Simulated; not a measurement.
BeBr$_{2}$:
```
CELL_PARAMETERS angstrom
     -2.88459     5.37313     2.77949
      2.88459    -5.37313     2.77949
      2.88459     5.37313    -2.77949
ATOMIC_POSITIONS crystal
  Be 0.25000 0.25000 0.00000
  Be 0.75000 0.75000 0.00000
  Br 0.11171 0.20767 0.31938
  Br 0.88829 0.79233 0.68062
  Br 0.38829 0.70767 0.09596
  Br 0.61171 0.29233 0.90404
```

Relaxed with r²SCAN. Special points in fractions of this cell's reciprocal vectors: Γ (0.000, 0.000, 0.000); X (0.500, -0.500, 0.500); F0 (0.322, -0.322, 0.678); Σ0 (-0.322, 0.322, 0.322); Λ0 (0.317, 0.317, -0.317); G0 (0.683, -0.317, 0.317); R (0.000, 0.500, 0.000); W (0.250, 0.250, 0.250); S (0.500, 0.000, 0.000); T (0.000, 0.000, 0.500).

Q: List the band energies nearest the valence-band maximum at these points for r²SCAN in a plane-wave PAW code.

A: In eV from the valence-band maximum; about four levels below and three above (degenerate sets whole), none deeper than 8.9 eV; points with the same levels are listed once.

| k | below | above |
|---|---|---|
| Γ | -0.55 -0.32 -0.29 -0.27 | 5.96 6.17 7.52 |
| X | -1.26 -0.79 -0.57 -0.20 | 6.39 6.77 6.89 |
| F0 | -1.00 -0.82 -0.57 -0.02 | 6.71 7.32 7.39 |
| Λ0 | -0.97 -0.68 -0.40 -0.29 | 6.41 7.46 7.56 |
| R | -0.49 -0.49 -0.34 -0.34 | 6.94 6.94 7.71 7.71 |
| W | -0.52 -0.52 -0.37 -0.37 | 7.11 7.11 7.48 7.48 |
| S | -0.85 -0.85 -0.26 -0.26 | 6.99 6.99 8.27 8.27 |
| T | -0.96 -0.80 -0.56 -0.01 | 7.26 7.42 7.66 |

Space group Ibam. The workflow started from a Materials Project entry (that database holds measured and hypothetical structures alike); the Crystallography Open Database files this formula in space group No. 72, but the cells were not matched. Its standing as an ambient phase is unchecked. The r²SCAN relaxation kept the symmetry of its start; its stability against distortions is not shown here. A crystal of weakly bound chains computed without a dispersion correction: the cell and the soft elastic constants depend strongly on that. Scalar-relativistic: spin–orbit coupling is off unless named, which matters more the heavier the elements.

Potentials: the later of the program's two PAW sets.
